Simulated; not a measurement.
CdSiP$_{2}$ (chalcopyrite)

```yaml
crystal:
  lattice:
    - [-2.86195, 2.86195, 5.29123]
    - [2.86195, -2.86195, 5.29123]
    - [2.86195, 2.86195, -5.29123]
  atoms:
    - { symbol: Cd, position: [0.75000, 0.25000, 0.50000] }
    - { symbol: Cd, position: [0.00000, 0.00000, 0.00000] }
    - { symbol: Si, position: [0.25000, 0.75000, 0.50000] }
    - { symbol: Si, position: [0.50000, 0.50000, 0.00000] }
    - { symbol: P, position: [0.17057, 0.12500, 0.54557] }
    - { symbol: P, position: [0.57943, 0.62500, 0.45443] }
    - { symbol: P, position: [0.37500, 0.82943, 0.95443] }
    - { symbol: P, position: [0.87500, 0.42057, 0.04557] }
```

Equation-of-state scan: isotropic scaling of the cell above, V₀ being its volume. The atoms relax within the cell's symmetry.

All values below come from PBE (plane waves to 420 eV, PAW, scalar-relativistic). k mesh 8×8×8 (Γ-centred), Fermi-Dirac smearing 0.05 eV. E stands for the smeared free energy. Stress and pressure are positive under compression. With the shape held, the modulus is that of even scaling; a crystal free to change shape is softer. CdSiP2 was relaxed with its symmetry unable to fall. Relaxed CdSiP2 has the space group of a phase filed in the COD or a table of measured cells, and wasn't matched to it further. ΔE is measured from the relaxed starting cell.

The scan covers V/V₀ from 0.900 to 1.100 in 11 points.

Problem. What is the fitted pressure derivative B₀′?

Solution. 4.6.

Problem. What bulk modulus at fixed cell shape B₀ follows from a third-order Birch-Murnaghan fit?

Solution. 74.6 GPa.

(Under strain, the slope of the energy per volume gives the stress and its curvature an elastic modulus.)
